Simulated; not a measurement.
input.yaml

```yaml
crystal:
  lattice:
    - [4.9017661336, 0.0, 0.0]
    - [0.0, 4.9017661336, 0.0]
    - [0.0, 0.0, 29.7052984009]
  atoms:
    - { symbol: Tl, position: [0.5, 0.0, 0.2524802107] }
    - { symbol: Tl, position: [0.0, 0.5, 0.2524802107] }
    - { symbol: La, position: [0.0, 0.0, 0.3349868072] }
    - { symbol: Tl, position: [0.5, 0.5, 0.3349868072] }
    - { symbol: Tl, position: [0.5, 0.0, 0.4174934036] }
    - { symbol: Tl, position: [0.0, 0.5, 0.4174934036] }
    - { symbol: La, position: [0.0, 0.0, 0.5] }
    - { symbol: Tl, position: [0.5, 0.5, 0.5] }
    - { symbol: Tl, position: [0.5, 0.0, 0.5825065964] }
    - { symbol: Tl, position: [0.0, 0.5, 0.5825065964] }
    - { symbol: La, position: [0.0, 0.0, 0.6650131928] }
    - { symbol: Tl, position: [0.5, 0.5, 0.6650131928] }
    - { symbol: Tl, position: [0.5, 0.0, 0.7475197893] }
    - { symbol: Tl, position: [0.0, 0.5, 0.7475197893] }
basis:
  ecutwfc: 420
kpoints:
  mp_grid: { grid: [7, 7, 1] }
hamiltonian:
  xc: pbe
scf:
  occupations: { method: gaussian, width: 0.1 }
output:
  forces: true
  eigenvalues: true
  write_density: true
  write_potential: true
  elf: true
  volumetric_format: npy
relax:
  adjacent_minimum: "off"
  f_tol: 0.02
  max_steps: 60
efield:
  axis: 3
  dipole_correction: true
  ramp_width: 0.04
```

Run as
```bash
dft run input.yaml --threads 4 --pin off --max-ram 10240MiB --backend cpu --events-out ev --progress --plain --runs-dir out
```

Method: DFT PBE, scalar-relativistic, plane waves, PAW.

Abridged output:

```
Pseudopotentials: kind: paw
Pseudopotential: Tl, paw, valence charge 13, recommended cutoff 420 eV (normal)
Pseudopotential: La, paw, valence charge 11, recommended cutoff 420 eV (normal)
Functional definition: PBE
Crystal: 14 atoms, lattice volume = 713.738 Å³
Basis set: ecut = 420 eV, 13935 PW (Γ), exchange–correlation on 72×72×400 points (8 copies of the dense FFT grid, shifted against one another)
Bands: 106, of which v1, the nominal top of the filled ones, is band 88 counted from 1 (87 counted from 0)
Symmetry: 8 space group operations
k-points: 10 of 49
Initial density: superposition of atomic densities (neutral atoms: chi_scale 0, normalization atom), corrected by the library's trained network
Initial wavefunctions: pseudopotential atomic-orbital guess
Functional: x = pbe(κ = 0.804, μ = 0.21951497), c = pbe(β = 0.06672455)
SCF iter   1: F=—  HF=-144638.571560 eV  |F-HF|=—  |Δ(HF+E_count)|=         —  Δρ=1.44e-3  dr2=9.08e-2  ethr=1.77e-3  p=0.000 e·Å  D=3.53e-14 V/Å  ΔV_dip= 0.00 eV  dr2_dipole=1.23e-7  V_vac-E_F(+/−)=3.80/3.80 eV  ⟨swp⟩=5.2  Hψ=4260  notcnv=0
efield: sawtooth ramp at fractional position 0.9800 (placed from the atoms, in the widest stretch of the axis that holds none; the zero of the levels goes with the place), width 0.0400; the density the first Hamiltonian is built on has a dipole p = 0.000 e·Å; the dipole correction subtracts the counter field D = 3.53e-14 V/Å, which shifts the + side's vacuum level by  0.00 eV against the − side's; the planar-averaged density in the ramp window peaks in size at 7.0e-6 e/Å³
SCF iter   2: F=—  HF=-144638.573446 eV  |F-HF|=—  |Δ(HF+E_count)|=   1.89e-3  Δρ=1.15e-3  dr2=9.02e-2  ethr=5.16e-5  p= 0.000 e·Å  D=-4.97e-7 V/Å  ΔV_dip=0.00 eV  dr2_dipole=2.75e-7  V_vac-E_F(+/−)=3.82/3.82 eV  ⟨swp⟩=2.9  Hψ=2656  notcnv=0  defer=93
SCF iter   3: F=—  HF=-144638.566298 eV  |F-HF|=—  |Δ(HF+E_count)|=   7.15e-3  Δρ=2.41e-4  dr2=1.57e-3  ethr=5.13e-5  p=0.000 e·Å  D=5.88e-7 V/Å  ΔV_dip= 0.00 eV  dr2_dipole=5.28e-9  V_vac-E_F(+/−)=3.80/3.80 eV  ⟨swp⟩=2.1  Hψ=1892  notcnv=0  defer=93
SCF iter   4: F=—  HF=-144638.566171 eV  |F-HF|=—  |Δ(HF+E_count)|=   1.27e-4  Δρ=8.36e-5  dr2=7.89e-5  ethr=8.90e-7  p=0.000 e·Å  D=1.14e-6 V/Å  ΔV_dip= 0.00 eV  dr2_dipole=5.47e-10  V_vac-E_F(+/−)=3.80/3.80 eV  ⟨swp⟩=2.0  Hψ=1881  notcnv=0  defer=79
SCF iter   5: F=—  HF=-144638.566181 eV  |F-HF|=—  |Δ(HF+E_count)|=   1.00e-5  Δρ=2.57e-5  dr2=1.15e-5  ethr=4.48e-8  p=0.000 e·Å  D=2.17e-7 V/Å  ΔV_dip= 0.00 eV  dr2_dipole=4.08e-11  V_vac-E_F(+/−)=3.79/3.79 eV  ⟨swp⟩=2.3  Hψ=1816  notcnv=0  defer=79
SCF iter   6: F=-144638.566181 eV  HF=-144638.566181 eV  |F-HF|=2.38e-7  |Δ(HF+E_count)|=   6.31e-8  Δρ=6.87e-6  dr2=9.77e-7  ethr=5.68e-9  p=0.000 e·Å  D=5.34e-8 V/Å  ΔV_dip= 0.00 eV  dr2_dipole=1.86e-11  V_vac-E_F(+/−)=3.79/3.79 eV  ⟨swp⟩=22.3  Hψ=11794  notcnv=0
SCF 1 converged in 6 iterations: F = -144638.566181 eV  dr2 = 9.77e-7
relax step   1: F+E_penalty+E_count = -144638.56618074 eV  Δ(F+E_penalty+E_count) = +0.000e0 eV  max|allowed force component| = 2.182e-1 eV/Å  Δτ_max = 0.0000 Å  (6 SCF iters, dr2 threshold 1.00e-5 eV, accepted)
Initial density: handed on by an earlier stage of this run
Initial wavefunctions: those handed on with the density
SCF iter   1: F=—  HF=-144638.587599 eV  |F-HF|=—  |Δ(HF+E_count)|=         —  Δρ=8.74e-4  dr2=3.20e-2  ethr=1.64e-5  p=0.000 e·Å  D=5.34e-8 V/Å  ΔV_dip= 0.00 eV  dr2_dipole=5.69e-13  V_vac-E_F(+/−)=3.80/3.80 eV  ⟨swp⟩=2.0  Hψ=2864  notcnv=0  defer=89
efield: sawtooth ramp at fractional position 0.9800 (handed on by an earlier solve), width 0.0400; the density the first Hamiltonian is built on has a dipole p = 0.000 e·Å; the dipole correction subtracts the counter field D = 5.34e-8 V/Å, which shifts the + side's vacuum level by  0.00 eV against the − side's; the planar-averaged density in the ramp window peaks in size at 9.6e-7 e/Å³
SCF iter   2: F=—  HF=-144638.584658 eV  |F-HF|=—  |Δ(HF+E_count)|=   2.94e-3  Δρ=6.31e-4  dr2=1.35e-2  ethr=1.64e-5  p=0.000 e·Å  D=1.23e-7 V/Å  ΔV_dip= 0.00 eV  dr2_dipole=2.55e-10  V_vac-E_F(+/−)=3.80/3.80 eV  ⟨swp⟩=2.1  Hψ=1817  notcnv=0  defer=89
SCF iter   3: F=—  HF=-144638.583313 eV  |F-HF|=—  |Δ(HF+E_count)|=   1.34e-3  Δρ=1.71e-4  dr2=7.02e-4  ethr=7.67e-6  p= 0.000 e·Å  D=-1.04e-9 V/Å  ΔV_dip=0.00 eV  dr2_dipole=2.23e-10  V_vac-E_F(+/−)=3.81/3.81 eV  ⟨swp⟩=2.0  Hψ=1810  notcnv=0  defer=89
   ...
SCF iter   2: F=—  HF=-144638.587390 eV  |F-HF|=—  |Δ(HF+E_count)|=   7.58e-4  Δρ=2.70e-4  dr2=1.31e-3  ethr=3.71e-6  p=0.000 e·Å  D=3.58e-8 V/Å  ΔV_dip= 0.00 eV  dr2_dipole=3.56e-11  V_vac-E_F(+/−)=3.83/3.83 eV  ⟨swp⟩=2.9  Hψ=2101  notcnv=0  defer=88
SCF iter   3: F=—  HF=-144638.587316 eV  |F-HF|=—  |Δ(HF+E_count)|=   7.37e-5  Δρ=1.34e-4  dr2=4.15e-4  ethr=7.42e-7  p=0.000 e·Å  D=9.79e-8 V/Å  ΔV_dip= 0.00 eV  dr2_dipole=1.95e-11  V_vac-E_F(+/−)=3.83/3.83 eV  ⟨swp⟩=2.0  Hψ=1822  notcnv=0  defer=88
SCF iter   4: F=—  HF=-144638.587245 eV  |F-HF|=—  |Δ(HF+E_count)|=   7.08e-5  Δρ=4.16e-5  dr2=4.98e-5  ethr=2.36e-7  p=0.000 e·Å  D=4.86e-8 V/Å  ΔV_dip= 0.00 eV  dr2_dipole=3.42e-12  V_vac-E_F(+/−)=3.83/3.83 eV  ⟨swp⟩=2.0  Hψ=1806  notcnv=0  defer=88
SCF iter   5: F=—  HF=-144638.587124 eV  |F-HF|=—  |Δ(HF+E_count)|=   1.22e-4  Δρ=1.34e-5  dr2=4.90e-6  ethr=2.83e-8  p=0.000 e·Å  D=3.42e-8 V/Å  ΔV_dip= 0.00 eV  dr2_dipole=1.18e-12  V_vac-E_F(+/−)=3.83/3.83 eV  ⟨swp⟩=2.0  Hψ=1822  notcnv=0  defer=86
SCF iter   6: F=—  HF=-144638.587123 eV  |F-HF|=—  |Δ(HF+E_count)|=   6.27e-7  Δρ=3.33e-6  dr2=2.70e-7  ethr=2.78e-9  p=0.000 e·Å  D=8.82e-9 V/Å  ΔV_dip= 0.00 eV  dr2_dipole=3.76e-13  V_vac-E_F(+/−)=3.83/3.83 eV  ⟨swp⟩=2.3  Hψ=1625  notcnv=0  defer=85
SCF iter   7: F=-144638.587123 eV  HF=-144638.587123 eV  |F-HF|=0.00e0  |Δ(HF+E_count)|=   1.14e-9  Δρ=6.30e-7  dr2=4.55e-9  ethr=5.68e-11  p=0.000 e·Å  D=5.65e-9 V/Å  ΔV_dip= 0.00 eV  dr2_dipole=1.58e-13  V_vac-E_F(+/−)=3.83/3.83 eV  ⟨swp⟩=19.2  Hψ=9592  notcnv=0
SCF 3 converged in 7 iterations: F = -144638.587123 eV  dr2 = 4.55e-9
relax step   3: F+E_penalty+E_count = -144638.58712306 eV  Δ(F+E_penalty+E_count) = -4.039e-3 eV  max|allowed force component| = 9.212e-3 eV/Å  Δτ_max = 0.0364 Å  (7 SCF iters, accepted)
WARN: The output density's exchange-correlation potential varies sharply where the density is thin. Do not read a vacuum level from v_tot or v_xc, or from such a field of the output density. On a cell that repeats whose density bears no net charge and no dipole along the vacuum's axis use v_es (v_loc + v_h of the components); under efield.dipole_correction with no amplitude use v_es + v_field, which holds any external_charges[].barrier, or the levels of the report's work_function block, which leave it out; under a non-zero efield.amplitude the vacuum is tilted and has no level; on a cell that repeats and bears such a dipole with no correction it is tilted too, and efield.dipole_correction wi ...
SCF converged after 7 iterations
Free energy (F): -144638.587123 eV
Harris-Foulkes:  -144638.587123 eV  (|F-HF|=0.00e0)
Internal energy: -144638.556935 eV  (E = F + TS)
E sigma→0 (E₀):  -144638.572029 eV
Entropy (-TS):   -0.030188 eV (-2.156 meV/atom)
Fermi energy:    4.714475 eV
Dipole field:    D = 0.000000 V/Å  (p = 0.000001 e·Å, saw-weighted, corrected)
Work function:   Φ+ = 3.8289 eV   Φ− = 3.8289 eV
Levels:          The Fermi level and band energies are counted from a zero that moves with the ramp; work functions are not
--- Per-component energies (eV) ---
  E_band       = -1063.669101
  E_kinetic    = 4248.000463
  E_local      = -112569.968817  (includes V_loc(G=0)·N_el)
  E_nonlocal   = 3770.643260
  E_hartree    = 54346.114119
  E_xc         = -2950.422649
  E_vxc        = -2000.274793  (∫ρ·V_xc dr)
  E_paw        = -128063.147919  (= ΣΔE_a)
  E_vpaw       = -3204.291187  (= ΣTr[D̂ρ^β])
  E_aug_tail   = 0.000370  (compensation charges beyond the density's cutoff)
  E_efield     = 0.000000  (sawtooth field / dipole correction)
  E_vefield    = 0.000000  (∫n·V_field dr)
  E_ewald      = 36580.224236
  E_smearing   = -0.030188  (= −TS)
--- Forces (eV/Å), atoms counted from 1 ---
  atom   1  Tl     0.00000000     0.00000000     0.00238864
  atom   2  Tl     0.00000000     0.00000000     0.00238864
  atom   3  La     0.00000000     0.00000000    -0.00060590
  atom   4  Tl     0.00000000     0.00000000    -0.00921147
  atom   5  Tl     0.00000000     0.00000000    -0.00349506
  atom   6  Tl     0.00000000     0.00000000    -0.00349506
  atom   7  La     0.00000000     0.00000000    -0.00000158
  atom   8  Tl     0.00000000     0.00000000    -0.00000019
  atom   9  Tl     0.00000000     0.00000000     0.00349395
  atom  10  Tl     0.00000000     0.00000000     0.00349395
  atom  11  La     0.00000000     0.00000000     0.00060843
  atom  12  Tl     0.00000000     0.00000000     0.00921215
  atom  13  Tl     0.00000000     0.00000000    -0.00238836
  atom  14  Tl     0.00000000     0.00000000    -0.00238836
--- Band table (eV; the first three rows of 10) ---
  k-point 0: bands = ["-28.3104", "-28.3104", "-28.1903", "-12.1197", "-12.1063", "-12.0077", "-12.0077", "-12.0074", "-12.0074", "-11.9337", "-11.8950", "-11.8950", "-7.0310", "-7.0309", "-6.9344", "-6.9329", "-6.9210", "-6.9210", "-6.9186", "-6.9108", "-6.8886", "-6.8886", "-6.8771", "-6.8766", "-6.8530", "-6.8050", "-6.8050", "-6.7704", "-6.7469", "-6.7362", "-6.7081", "-6.7067", "-6.6874", "-6.6874", "-6.6508", "-6.6508", "-6.6414", "-6.6335", "-6.6335", "-6.5656", "-6.5429", "-6.5429", "-6.5317", "-6.5249", "-6.5183", "-6.5103", "-6.4973", "-6.4973", "-6.4900", "-6.4793", "-6.4377", "-6.4291", "-6.4291", "-6.4278", "-6.3948", "-6.3926", "-6.3908", "-6.3149", "-6.3149", "-6.3034", "-6.29 ...
  k-point 1: bands = ["-28.3099", "-28.3099", "-28.1898", "-12.1163", "-12.1048", "-12.0274", "-12.0269", "-12.0102", "-12.0099", "-11.9333", "-11.9148", "-11.8978", "-7.0009", "-7.0009", "-6.9116", "-6.9093", "-6.9040", "-6.9036", "-6.8906", "-6.8826", "-6.8817", "-6.8777", "-6.8554", "-6.8548", "-6.8256", "-6.8121", "-6.7967", "-6.7443", "-6.7315", "-6.7191", "-6.7048", "-6.6988", "-6.6872", "-6.6863", "-6.6601", "-6.6542", "-6.6512", "-6.6376", "-6.6136", "-6.5593", "-6.5546", "-6.5438", "-6.5309", "-6.5285", "-6.5140", "-6.5126", "-6.5099", "-6.4966", "-6.4952", "-6.4782", "-6.4563", "-6.4375", "-6.4333", "-6.4202", "-6.4133", "-6.3972", "-6.3909", "-6.3588", "-6.3541", "-6.3179", "-6.30 ...
  k-point 2: bands = ["-28.3088", "-28.3088", "-28.1887", "-12.1090", "-12.1011", "-12.0704", "-12.0702", "-12.0158", "-12.0156", "-11.9581", "-11.9331", "-11.9039", "-6.9202", "-6.9178", "-6.8828", "-6.8579", "-6.8530", "-6.8482", "-6.8383", "-6.8378", "-6.8124", "-6.8045", "-6.8034", "-6.8007", "-6.7804", "-6.7737", "-6.7648", "-6.7214", "-6.7136", "-6.7008", "-6.6935", "-6.6829", "-6.6793", "-6.6772", "-6.6678", "-6.6617", "-6.6435", "-6.6358", "-6.5971", "-6.5754", "-6.5733", "-6.5732", "-6.5583", "-6.5466", "-6.5398", "-6.5234", "-6.4927", "-6.4908", "-6.4888", "-6.4827", "-6.4780", "-6.4718", "-6.4675", "-6.4646", "-6.4334", "-6.4247", "-6.4206", "-6.4099", "-6.3920", "-6.3551", "-6.34 ...
--- Relaxed structure (3 steps of the walk, 3 accepted, 0 SCFs on fresh bases) ---
  F+E_penalty+E_count = -144638.58712306 eV   max|allowed force component| = 9.212e-3 eV/Å
  atoms:
    - { symbol: Tl, position: [0.5, 0.0, 0.25067821] }
    - { symbol: Tl, position: [0.0, 0.5, 0.25067821] }
    - { symbol: La, position: [0.0, 0.0, 0.33675670] }
    - { symbol: Tl, position: [0.5, 0.5, 0.33311531] }
    - { symbol: Tl, position: [0.5, 0.0, 0.41715462] }
    - { symbol: Tl, position: [0.0, 0.5, 0.41715462] }
    - { symbol: La, position: [0.0, 0.0, 0.50000002] }
    - { symbol: Tl, position: [0.5, 0.5, 0.50000001] }
    - { symbol: Tl, position: [0.5, 0.0, 0.58284539] }
    - { symbol: Tl, position: [0.0, 0.5, 0.58284539] }
    - { symbol: La, position: [0.0, 0.0, 0.66324327] }
    - { symbol: Tl, position: [0.5, 0.5, 0.66688467] }
    - { symbol: Tl, position: [0.5, 0.0, 0.74932177] }
    - { symbol: Tl, position: [0.0, 0.5, 0.74932177] }
```

The relaxation met its thresholds.

The run took 100 s on 4 threads of Arm Neoverse V1 (shared host), peak memory 2 GiB.

Spin-orbit coupling is left out, which matters for the bands of heavy elements. The AuCu3 structure is a prototype's; whether LaTl3 takes it wasn't checked.
